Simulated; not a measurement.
BaSe (rock salt, Fm-3m) at seven volumes, r²SCAN in a plane-wave PAW code, scaled uniformly. One row is withheld.

| V (Å³/atom) | P (GPa) |
|---|---|
| 33.407 | ? |
| 34.508 | 2.75 |
| 35.610 | 1.26 |
| 36.711 | 0.00 |
| 37.812 | -1.07 |
| 38.914 | -1.98 |
| 40.015 | -2.75 |

Fit the shown pressures and predict the withheld one.

P = (3/2)B₀(x^(7/2) − x^(5/2))[1 + (3/4)(B′ − 4)(x − 1)] with x = (V₀/V)^(2/3). Least squares on the six rows gives V₀ = 36.711 Å³/atom, B₀ = 38.7 GPa, B′ = 4.48. At V = 33.407, x = 1.0649 and P = 4.51 GPa. The run itself gave 4.50 GPa.

The cell was relaxed with r²SCAN under the symmetry of its start; phonons on a q-mesh show no instability. Spin–orbit coupling is left out wherever it is not named.

Potentials: the later of the program's two PAW sets.
